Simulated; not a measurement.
From barrier to diffusion: Li in InP

The calculation used an electronic-structure code, DFT PBEsol, scalar-relativistic, plane waves, PAW. (420 eV cutoff, 2×2×2 k-mesh, Gaussian smearing of 0.02 eV, no spin polarisation)

Host crystal, relaxed:

```
CELL_PARAMETERS angstrom
4.14869 0.00000 0.00000
-2.07434 3.59287 0.00000
0.00000 0.00000 6.81099
ATOMIC_POSITIONS crystal
In 0.66667 0.33333 0.50022
In 0.33333 0.66667 0.00022
P 0.66667 0.33333 0.87478
P 0.33333 0.66667 0.37478
```

In a supercell of 12 host sites with charge +1, interstitial Li hops to an equivalent place, moving 3.41 Å. Climbing-image nudged elastic band at fixed cell; the order of the saddle wasn't checked, and the small cell leaves errors of about a tenth of an eV. 

```tsv
image	path (Å)	E − E(0) (eV)
0	0.00	0.000
1	0.78	0.235
2	1.57	0.514
3	2.47	0.223
4	3.38	0.000
```

What are the barriers forward and back, and what attempt frequency does the shape suggest?

Forward 0.51 eV, back 0.51 eV, the ends being level. For a sinusoidal profile E_b sin²(πx/l), with the Li atom alone moving, ν = (1/l)√(E_b/2m) = 5.6×10¹² s⁻¹, within an order of magnitude of the customary 10¹³ s⁻¹; a true prefactor needs the vibrations at the minimum and at the saddle.

With ν = 10¹³ s⁻¹, give the forward jump rate along this one path, the wait 1/k for that jump, the diffusivity D ≈ l²k and the distance √(Dt) covered in an hour at 300, 600 and 1000 K, taking the host as solid throughout.

k = ν exp(−E_b/k_BT):
```tsv
T (K)	k (1/s)	wait (s)	D (cm²/s)	√(Dt) in 1 h (nm)
300	2.3×10⁴	4.4×10⁻⁵	2.7×10⁻¹¹	3091
600	4.8×10⁸	2.1×10⁻⁹	5.5×10⁻⁷	4.5×10⁵
1000	2.6×10¹⁰	3.9×10⁻¹¹	3.0×10⁻⁵	3.3×10⁶
```

D = l²k holds for six equivalent jumps in three dimensions (z l²k/6) and is a scale otherwise. Long-range transport needs a connected net of such jumps, and traps slow it. D is that of an interstitial already there. An error of 0.1 eV in the barrier changes k by a factor of 48 at 300 K and 3.2 at 1000 K.

A run of the PBEsol path search behind this (13 atoms in its input) took 35 s of wall time on 4 threads of Intel Xeon at 2.6 GHz (Ice Lake), with a peak memory of 1.2 GiB. Launch command: `dft run input.yaml --threads 4 --pin off --max-ram 8192MiB --backend cpu --events-out ev --progress --plain --runs-dir out`. The machine was shared, so the time is rough. The program was a development build.
